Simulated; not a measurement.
Suppose Ca2In takes space group P4/nmm (No. 129), with Ca on 2c and 2a; In on 2c. The guess for Ca2In was made by a generator: species swapped into a database cell of PrSe2, with In on the Pr sites and Ca on the Se sites.

The calculation used DFT PBE, scalar-relativistic, plane waves, PAW. Cutoff 420 eV, Γ-centred mesh, Gaussian smearing, no spin polarisation.

Energies over the elements count from the elements' standard structures at the same level, with no fitted energy shifts.

Task: Give the relaxed lattice parameters and positions.

Result:

Space group P4/nmm:1 (No. 129). a = 4.797 Å, b = 4.797 Å, c = 8.925 Å, α = 90.00°, β = 90.00°, γ = 90.00°
```tsv
atom	site	symmetry	x	y	z
Ca	2c	4mm	0.0000	0.5000	0.3687
Ca	2a	-4m2	0.0000	0.0000	0.0000
In	2c	4mm	0.0000	0.5000	0.7411
```

Around Ca on a site of symmetry 4mm lie 1 In at 3.32 Å, 4 In at 3.53 Å and 8 Ca at 4.07–4.12 Å; Ca on a site of symmetry -4m2 is surrounded by 4 In at 3.33 Å, 4 Ca at 3.39 Å and 4 Ca at 4.07 Å; In has 5 Ca at 3.32–3.33 Å and 4 Ca at 3.53 Å. Another local minimum with the same sites may exist.

Task: Where does its energy lie, and is it a metal?

Result: The energy over the elements is −0.29 eV/atom. The gap on the 8×8×4 mesh of the 6-atom cell is 0 eV (a metal). It lies below the elements, which doesn't yet make it stable against other compounds or structures.

The last run used Gaussian smearing of 0.10 eV. A later test with randomly moved atoms came back to the same energy, though modes that don't fit the test's cell weren't probed.

Time and hardware: of two of the runs behind this (PBE cell relaxation; inputs of 6 atoms), the shorter took 48 s of wall time and the longer 2 min, on one thread of Intel Xeon Platinum 8259CL (Skylake/Cascade Lake). Launch command: `dft run input.yaml --threads 1 --pin off --max-ram 2560MiB --backend cpu --events-out ev --progress --plain --runs-dir out`. The hosts were shared, so the times are rough. The program was a development build.
